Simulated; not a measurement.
**SiO2 with indium replacing Si: do the settings matter for the field gradients?**

Cell: a supercell of SiO2 (cristobalite type, P4_12_12) built from an entry of the Crystallography Open Database (COD), with the ions relaxed around the defect (PBE).

```cif
data_structure
_symmetry_space_group_name_H-M 'P 1'
_symmetry_Int_Tables_number 1
_cell_length_a 8.5618
_cell_length_b 8.5618
_cell_length_c 7.0456
_cell_angle_alpha 65.704
_cell_angle_beta 65.704
_cell_angle_gamma 48.593
_cell_volume 345.65
loop_
_atom_site_label
_atom_site_type_symbol
_atom_site_fract_x
_atom_site_fract_y
_atom_site_fract_z
_atom_site_occupancy
In1 In 0.00029 0.00044 0.30002 1
Si2 Si 0.50025 0.50041 0.82242 1
Si3 Si 0.46632 0.79279 0.38994 1
Si4 Si 0.92080 0.33483 0.85153 1
Si5 Si 0.24783 0.24654 0.44054 1
Si6 Si 0.75302 0.75404 0.93417 1
Si7 Si 0.07985 0.66600 0.10647 1
Si8 Si 0.53451 0.20782 0.64858 1
O9 O 0.06941 0.17584 0.02619 1
O10 O 0.56640 0.62996 0.60212 1
O11 O 0.41486 0.01944 0.36928 1
O12 O 0.85361 0.57265 0.81031 1
O13 O 0.35907 0.29874 0.52055 1
O14 O 0.94620 0.75137 0.93177 1
O15 O 0.29224 0.66106 0.98020 1
O16 O 0.73734 0.19849 0.48810 1
O17 O 0.14689 0.42832 0.23622 1
O18 O 0.58564 0.98135 0.80340 1
O19 O 0.05482 0.24900 0.62883 1
O20 O 0.64223 0.70145 0.17776 1
O21 O 0.26382 0.80175 0.42242 1
O22 O 0.70846 0.33971 0.93257 1
O23 O 0.43393 0.37106 0.79778 1
O24 O 0.93082 0.82555 0.27021 1
```

Atom numbers follow the list; atoms alike are taken as one site, whose name carries the number of the first.

Reference run. All values are calculated (DFT, PBE, plane waves and PAW, scalar-relativistic, collinear spin, 420 eV cutoff, Γ-centred 3×3×3 k-points, Fermi–Dirac smearing 0.01 eV), not measured. Start moments as typed (μB): 1 on each In, none on the rest.

Task: The input is changed as follows: `scf.n_extra_bands`: not typed → 32; `basis.xc_grid`: not typed → 2. What happens to V_zz (10²¹ V/m²) and η?

Result: 

```json
{"site": "In", "atom": "1", "V_zz reference": "-5.09", "η reference": "0.46", "V_zz changed": "-5.09", "η changed": "0.46"}
{"site": "Si5", "atom": "5", "V_zz reference": "0.54", "η reference": "0.63", "V_zz changed": "0.54", "η changed": "0.63"}
{"site": "O9", "atom": "9", "V_zz reference": "5.13", "η reference": "0.44", "V_zz changed": "5.13", "η changed": "0.44"}
{"site": "O10", "atom": "10", "V_zz reference": "8.81", "η reference": "0.30", "V_zz changed": "8.81", "η changed": "0.30"}
{"site": "O13", "atom": "13", "V_zz reference": "9.44", "η reference": "0.02", "V_zz changed": "9.44", "η changed": "0.02"}
{"site": "O14", "atom": "14", "V_zz reference": "8.09", "η reference": "0.22", "V_zz changed": "8.09", "η changed": "0.22"}
{"site": "O16", "atom": "16", "V_zz reference": "7.05", "η reference": "0.30", "V_zz changed": "7.05", "η changed": "0.30"}
{"site": "O17", "atom": "17", "V_zz reference": "8.65", "η reference": "0.22", "V_zz changed": "8.65", "η changed": "0.22"}
{"site": "O18", "atom": "18", "V_zz reference": "9.44", "η reference": "0.15", "V_zz changed": "9.44", "η changed": "0.15"}
{"site": "O20", "atom": "20", "V_zz reference": "9.42", "η reference": "0.02", "V_zz changed": "9.42", "η changed": "0.02"}
{"site": "O21", "atom": "21", "V_zz reference": "7.02", "η reference": "0.30", "V_zz changed": "7.02", "η changed": "0.30"}
{"site": "O24", "atom": "24", "V_zz reference": "5.13", "η reference": "0.44", "V_zz changed": "5.13", "η changed": "0.44"}
```

All printed values agree. The table leaves out 10 of the 22 sites, with |V_zz| up to 9.46; their tensors move by 0.01 at most along any direction.

On the reference run: The defect repeats with the cell of 24 atoms, so it feels its images: sites between two images don't show the values beside a lone defect, and zeros or small values of η there can come from the images' arrangement. O and Si carry a gradient in the pure host already, so the values there aren't the defect's effect alone. The centre was started off its lattice site, so that it could distort. The defect cell has no gap above 0.1 eV on its mesh, so the values can hang on the smearing and the k-mesh. Without spin–orbit coupling (the program notes it for In) the gradients can shift by some per cent, and by up to a factor of two as the program warns. The run lost most of its start moments on In; a state with other moments may lie lower.

Run times: of two timed runs behind this (inputs of 24 atoms), the shorter took 88 s of wall time and the longer 4.9 min, on 4 threads of Arm Neoverse V2. Launch command: `dft run input.yaml --threads 4 --pin off --max-ram 8192MiB --backend cpu --events-out ev --progress --plain --runs-dir out`. The machines were shared, and the program was a development build.
